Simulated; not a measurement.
With PBE (plane waves, PAW), SiO2 in the hexagonal phase (P6_3/mmc; Si on 2c, O on 4f) relaxes to a = 2.624 Å, c = 11.652 Å. Si has 6 nearest neighbours from 1.86 Å (trigonal prismatic); O has 3 nearest neighbours from 1.86 Å (trigonal pyramidal). Its formation energy from the elements is -1.69 eV/atom, with no fitted shifts.

It is gapped at this level: 3.19 eV (indirect). The valence maximum lies on the K–Γ line, 5 % of the way from K and the conduction minimum at Γ. HSE06 on the same cell gives 4.97 eV. The electron mass is 0.33 along x (mₑ).

A made-up cell: these elements were put on the sites of a structure type; the Crystallography Open Database files this formula in space group No. 194, but the cells were not matched. It is not the phase usual at ambient conditions (space group No. 92, 152, 154). The PBE relaxation kept the symmetry of its start; whether a distortion lowers the energy is not shown. The volume moved by 58 % from the start of the relaxation. A crystal of weakly bound layers computed without a dispersion correction: the cell and the soft elastic constants depend strongly on that. The references are the lowest solids computed at this level, not always the standard phases (solids in place of the gases).

Potentials: the later of the program's two PAW sets.
